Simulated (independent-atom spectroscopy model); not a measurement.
Simulated ion backscattering from a thin film (Rutherford cross sections with L'Ecuyer screening, mean atomic weights, no energy loss or resonances); ideal resolution, and atoms about as light as the ion give no peak. Conditions: 2.3 MeV ⁴He ions, scattering angle 120°.

Q: Which composition gives this spectrum?

```csv
energy (keV),relative intensity
1066,4.0
2093,30.2
2138,100.0
```

In this model the signal per atom, relative to the largest, is 0.0134 for the peak at 1066, 0.604 for the peak at 2093, 1.00 for the peak at 2138.

A. Ho₂Te₂O₇
B. Ho₂TeO₆
C. Ho₂TeO₂
D. Ho₂Te₃O₆

A: B. Assignments: 1066 O, 2093 Te, 2138 Ho. Intensity over signal per atom gives O 4.0/0.0134 ≈ 300, Te 30.2/0.604 ≈ 50, Ho 100.0/1.00 ≈ 100, in the ratio 6 : 1 : 2.
